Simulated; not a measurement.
Input file for the program:

Input:
```yaml
crystal:
  lattice:
    - [0.0, 2.04, 2.04]
    - [2.04, 0.0, 2.04]
    - [2.04, 2.04, 0.0]
  atoms:
    - { symbol: Au, position: [0.0, 0.0, 0.0] }
kpoints:
  mp_grid: { grid: [14, 14, 14] }
basis: { xc_grid: 2 }
hamiltonian:
  xc: lda
  pseudopotentials: { paw: { folder: ./paw }, kind: paw }
scf:
  occupations: { method: gaussian, width: 0.1 }
relax:
  f_tol: 0.02
  max_steps: 150
  cell: {}
output: { eigenvalues: true }
```

Output (shortened):

```
Pseudopotential: Au, paw, valence charge 19
Functional definition: SPW92
Crystal: 1 atoms, lattice volume = 16.979 Å³
Basis set: ecut = 420 eV, 331 PW (Γ), exchange–correlation on 40×40×40 points (8 copies of the dense FFT grid, shifted against one another)
Bands: 14, of which v1, the nominal top of the filled ones, is band 10 counted from 1 (9 counted from 0)
Symmetry: 48 space group operations
Space group: Fm-3m (ITA 225), of the structure as read, at distance tolerance 2.6e-5 Å
k-points: 104 of 2744
SCF iter   1: F=—  HF=-12866.733072 eV  |F-HF|=—  |Δ(HF+E_count)|=         —  Δρ=7.67e-2  dr2=1.08e0  ethr=3.10e-3  ⟨swp⟩=4.2  Hψ=6956  notcnv=0
preconditioner: auto → none
SCF iter   2: F=—  HF=-12866.447879 eV  |F-HF|=—  |Δ(HF+E_count)|=   2.85e-1  Δρ=3.40e-2  dr2=2.05e-1  ethr=3.10e-3  ⟨swp⟩=2.0  Hψ=2708  notcnv=0  defer=38
SCF iter   3: F=—  HF=-12866.379181 eV  |F-HF|=—  |Δ(HF+E_count)|=   6.87e-2  Δρ=4.91e-3  dr2=1.66e-3  ethr=1.08e-3  ⟨swp⟩=2.0  Hψ=2333  notcnv=0  defer=38
SCF iter   4: F=—  HF=-12866.380347 eV  |F-HF|=—  |Δ(HF+E_count)|=   1.17e-3  Δρ=6.00e-4  dr2=5.00e-5  ethr=8.73e-6  ⟨swp⟩=2.0  Hψ=2480  notcnv=0  defer=38
SCF iter   5: F=—  HF=-12866.380340 eV  |F-HF|=—  |Δ(HF+E_count)|=   7.10e-6  Δρ=3.77e-5  dr2=1.20e-7  ethr=2.63e-7  ⟨swp⟩=2.6  Hψ=2283  notcnv=0  defer=38
SCF iter   6: F=-12866.380340 eV  HF=-12866.380340 eV  |F-HF|=9.57e-9  |Δ(HF+E_count)|=   4.15e-8  Δρ=9.62e-6  dr2=1.24e-8  ethr=5.26e-10  ⟨swp⟩=6.4  Hψ=6309  notcnv=0
SCF 1 converged in 6 iterations: F = -12866.380340 eV  dr2 = 1.24e-8
relax step   1: F+E_penalty+E_count = -12866.38033992 eV  Δ(F+E_penalty+E_count) = +0.000e0 eV  max|allowed force component| = 0.000e0 eV/Å  Δτ_max = 0.0000 Å  P = -4.363 GPa  Ω = 16.979 Å³  (6 SCF iters, dr2 threshold 1.00e-7 eV, accepted)
Crystal: 1 atoms, lattice volume = 15.803 Å³
iter 1 solved again at ethr=1.51e-5 eV; its pass at ethr=3.10e-3 eV (dr2=2.87e-3 eV) is discarded
SCF iter   1: F=—  HF=-12866.362466 eV  |F-HF|=—  |Δ(HF+E_count)|=         —  Δρ=4.59e-3  dr2=2.88e-3  ethr=1.51e-5  ⟨swp⟩=1.0  Hψ=9936  notcnv=0
preconditioner: auto → none
SCF iter   2: F=—  HF=-12866.361578 eV  |F-HF|=—  |Δ(HF+E_count)|=   8.87e-4  Δρ=1.99e-3  dr2=2.25e-4  ethr=1.51e-5  ⟨swp⟩=2.0  Hψ=1938  notcnv=0
SCF iter   3: F=—  HF=-12866.361491 eV  |F-HF|=—  |Δ(HF+E_count)|=   8.70e-5  Δρ=7.53e-4  dr2=4.01e-5  ethr=1.18e-6  ⟨swp⟩=2.7  Hψ=2460  notcnv=0
SCF iter   4: F=—  HF=-12866.361474 eV  |F-HF|=—  |Δ(HF+E_count)|=   1.75e-5  Δρ=6.51e-5  dr2=1.46e-7  ethr=2.11e-7  ⟨swp⟩=2.0  Hψ=2198  notcnv=0
SCF iter   5: F=-12866.361474 eV  HF=-12866.361474 eV  |F-HF|=6.97e-10  |Δ(HF+E_count)|=   6.74e-8  Δρ=3.75e-6  dr2=1.22e-9  ethr=5.26e-10  ⟨swp⟩=4.9  Hψ=5991  notcnv=0
SCF 2 converged in 5 iterations: F = -12866.361474 eV  dr2 = 1.22e-9
relax step   2: F+E_penalty+E_count = -12866.36147404 eV  Δ(F+E_penalty+E_count) = +1.887e-2 eV  max|allowed force component| = 0.000e0 eV/Å  Δτ_max = 0.0000 Å  P = +10.785 GPa  Ω = 15.803 Å³  energy of the carried Pulay correction = +3.506e-4 eV  (5 SCF …
Crystal: 1 atoms, lattice volume = 16.623 Å³
iter 1 solved again at ethr=7.14e-6 eV; its pass at ethr=3.10e-3 eV (dr2=1.36e-3 eV) is discarded
SCF iter   1: F=—  HF=-12866.386469 eV  |F-HF|=—  |Δ(HF+E_count)|=         —  Δρ=3.19e-3  dr2=1.50e-3  ethr=7.14e-6  ⟨swp⟩=1.1  Hψ=9998  notcnv=0
preconditioner: auto → none
SCF iter   2: F=—  HF=-12866.386022 eV  |F-HF|=—  |Δ(HF+E_count)|=   4.47e-4  Δρ=1.44e-3  dr2=1.30e-4  ethr=7.14e-6  ⟨swp⟩=2.0  Hψ=1960  notcnv=0
SCF iter   3: F=—  HF=-12866.385972 eV  |F-HF|=—  |Δ(HF+E_count)|=   5.05e-5  Δρ=5.38e-4  dr2=2.34e-5  ethr=6.85e-7  ⟨swp⟩=2.7  Hψ=2438  notcnv=0
SCF iter   4: F=—  HF=-12866.385963 eV  |F-HF|=—  |Δ(HF+E_count)|=   8.58e-6  Δρ=4.77e-5  dr2=8.00e-8  ethr=1.23e-7  ⟨swp⟩=2.0  Hψ=2252  notcnv=0
SCF iter   5: F=—  HF=-12866.385962 eV  |F-HF|=—  |Δ(HF+E_count)|=   1.19e-6  Δρ=2.17e-6  dr2=4.53e-10  ethr=4.21e-10  ⟨swp⟩=1.4  Hψ=1617  notcnv=0
SCF iter   6: F=-12866.385962 eV  HF=-12866.385962 eV  |F-HF|=1.82e-12  |Δ(HF+E_count)|=  5.82e-11  Δρ=3.24e-7  dr2=9.93e-12  ethr=1.00e-12  ⟨swp⟩=4.0  Hψ=6421  notcnv=0
SCF 3 converged in 6 iterations: F = -12866.385962 eV  dr2 = 9.93e-12
relax step   3: F+E_penalty+E_count = -12866.38596176 eV  Δ(F+E_penalty+E_count) = -5.622e-3 eV  max|allowed force component| = 0.000e0 eV/Å  Δτ_max = 0.0000 Å  P = -0.505 GPa  Ω = 16.623 Å³  energy of the carried Pulay correction = +1.036e-4 eV  (6 SCF iters, accepted)
Crystal: 1 atoms, lattice volume = 16.579 Å³
iter 1 solved again at ethr=1.35e-8 eV; its pass at ethr=3.10e-3 eV (dr2=2.56e-6 eV) is discarded
SCF iter   1: F=—  HF=-12866.386044 eV  |F-HF|=—  |Δ(HF+E_count)|=         —  Δρ=1.70e-4  dr2=4.45e-6  ethr=1.35e-8  ⟨swp⟩=2.3  Hψ=9168  notcnv=0
preconditioner: auto → none
SCF iter   2: F=—  HF=-12866.386043 eV  |F-HF|=—  |Δ(HF+E_count)|=   1.34e-6  Δρ=7.61e-5  dr2=3.70e-7  ethr=1.35e-8  ⟨swp⟩=2.0  Hψ=2022  notcnv=0
SCF iter   3: F=-12866.386043 eV  HF=-12866.386043 eV  |F-HF|=2.63e-8  |Δ(HF+E_count)|=   1.34e-7  Δρ=2.89e-5  dr2=6.42e-8  ethr=5.26e-10  ⟨swp⟩=4.9  Hψ=6035  notcnv=0
SCF 4 converged in 3 iterations: F = -12866.386043 eV  dr2 = 6.42e-8
relax step   4: F+E_penalty+E_count = -12866.38604266 eV  Δ(F+E_penalty+E_count) = -8.090e-5 eV  max|allowed force component| = 0.000e0 eV/Å  Δτ_max = 0.0000 Å  P = +0.005 GPa  Ω = 16.579 Å³  energy of the carried Pulay correction = +1.164e-4 eV  (3 SCF …
Crystal: 1 atoms, lattice volume = 16.579 Å³
iter 1 solved again at ethr=1.15e-8 eV; its pass at ethr=3.10e-3 eV (dr2=2.19e-6 eV) is discarded
SCF iter   1: F=—  HF=-12866.385917 eV  |F-HF|=—  |Δ(HF+E_count)|=         —  Δρ=6.60e-5  dr2=1.66e-7  ethr=1.15e-8  ⟨swp⟩=3.0  Hψ=11326  notcnv=0
preconditioner: auto → none
SCF iter   2: F=—  HF=-12866.385917 eV  |F-HF|=—  |Δ(HF+E_count)|=   5.47e-8  Δρ=2.94e-5  dr2=3.09e-8  ethr=8.75e-10  ⟨swp⟩=1.5  Hψ=1699  notcnv=0
SCF iter   3: F=—  HF=-12866.385917 eV  |F-HF|=—  |Δ(HF+E_count)|=   7.02e-9  Δρ=2.89e-6  dr2=9.17e-10  ethr=1.62e-10  ⟨swp⟩=2.5  Hψ=2373  notcnv=0
SCF iter   4: F=—  HF=-12866.385917 eV  |F-HF|=—  |Δ(HF+E_count)|=  2.33e-10  Δρ=1.31e-6  dr2=2.76e-11  ethr=4.83e-12  ⟨swp⟩=2.1  Hψ=1980  notcnv=0
SCF iter   5: F=-12866.385917 eV  HF=-12866.385917 eV  |F-HF|=5.46e-12  |Δ(HF+E_count)|=  4.55e-11  Δρ=4.84e-8  dr2=2.47e-13  ethr=1.00e-12  ⟨swp⟩=5.3  Hψ=5542  notcnv=0
SCF 5 converged in 5 iterations: F = -12866.385917 eV  dr2 = 2.47e-13
relax step   5: F+E_penalty+E_count = -12866.38591699 eV  Δ(F+E_penalty+E_count) = +1.257e-4 eV  max|allowed force component| = 0.000e0 eV/Å  Δτ_max = 0.0000 Å  P = +0.007 GPa  Ω = 16.579 Å³  stress off target by 7.27e-3 GPa  SCF on the basis re-selected at …
basis re-selected at this cell: Δ(F+E_penalty+E_count) = +1.257e-4 eV, ΔP = +0.003 GPa vs the last step
SCF converged after 5 iterations
Stability not checked: this state was not tested for a lower state beside it, because too few of the mixer's solves of this state at the end of the SCF gave a …
Free energy (F): -12866.385917 eV
Harris-Foulkes:  -12866.385917 eV  (|F-HF|=5.46e-12)
Internal energy: -12866.384629 eV  (E = F + TS)
E sigma→0 (E₀):  -12866.385273 eV
Entropy (-TS):   -0.001288 eV (-1.288 meV/atom)
Fermi energy:    20.913522 eV
--- Per-component energies (eV) ---
  E_band       = -203.566198
  E_kinetic    = 578.722344
  E_local      = -1665.104744  (includes V_loc(G=0)·N_el)
  E_nonlocal   = 105.357506
  E_hartree    = 720.498526
  E_xc         = -214.497089
  E_vxc        = -261.757594  (∫ρ·V_xc dr)
  E_paw        = -9447.834490  (= ΣΔE_a)
  E_vpaw       = -401.782297  (= ΣTr[D̂ρ^β])
  E_aug_tail   = 0.001560  (compensation charges beyond the density's cutoff)
  E_ewald      = -2944.050988
  E_core_change = 0.522746  (= ΣΔE_core)
  E_smearing   = -0.001288  (= −TS)
  E_closure    = 0.000000  (closes the sum)
  Σ components = -12866.385917   (vs F -12866.385917, Δ=0.00e0)
  [band-id]    e_kinetic+e_local+e_nonlocal+2·e_hartree+e_vxc+e_vpaw+e_augmentation_tail = -203.566172   (vs E_band -203.566198, Δ=2.50e-5)
--- Forces (eV/Å), atoms counted from 1 ---
  atom   1  Au     0.00000000     0.00000000     0.00000000
  max |Σ_I F_I| component: 0.0 eV/Å
--- Stress (GPa, compression-positive) ---
        0.007273       0.000000       0.000000
        0.000000       0.007273       0.000000
        0.000000       0.000000       0.007273
  P = ⅓ Tr σ = 0.0073 GPa (0.073 kbar)
--- Band table (eV; the first three rows and the last of 104) ---
  k-point 0: bands = ["-84.8273", "-35.9476", "-35.9476", "-35.9476", "10.7012", "16.1140", "16.1140", "16.1140", "17.7317", "17.7317", "35.4019", "39.4879", "39.4879", "39.4879"]
  k-point 1: bands = ["-84.8267", "-35.9599", "-35.9495", "-35.9495", "10.8842", "16.0526", "16.1779", "16.1779", "17.7026", "17.7026", "35.6230", "38.4155", "39.7131", "39.7131"]
  k-point 2: bands = ["-84.8248", "-35.9942", "-35.9546", "-35.9546", "11.4068", "15.9166", "16.3263", "16.3263", "17.6646", "17.6646", "35.8526", "36.5972", "40.3269", "40.3269"]
  k-point 103: bands = ["-84.8093", "-36.1270", "-36.0962", "-36.0432", "14.6851", "15.1761", "16.1073", "17.6524", "19.3424", "25.7458", "26.3966", "28.1664", "30.5803", "42.9268"]
--- Relaxed structure (4 steps of the walk, 3 accepted, 1 SCFs on fresh bases) ---
  F+E_penalty+E_count = -12866.38591699 eV   max|allowed force component| = 0.000e0 eV/Å   (the final SCF, on the basis selected at the relaxed cell)
  cell:  # Å, volume = 16.5794 Å³
    - [0.0, 2.0238576305561677, 2.0238576305561677]
    - [2.0238576305561677, 0.0, 2.0238576305561677]
    - [2.0238576305561677, 2.0238576305561677, 0.0]
  atoms:
    - { symbol: Au, position: [0.0, 0.0, 0.0] }
```

Cost: very roughly 7 core-seconds on shared cores.

Symmetry was held in the LDA relaxation. Scalar-relativistic: spin–orbit coupling is off unless named, which matters more the heavier the elements.

Potentials: the earlier of the program's two PAW sets. The files were generated under PBE; for other functionals the program regenerates the frozen cores, and for LDA and PBEsol the local potential too.

The program is a plane-wave DFT code.
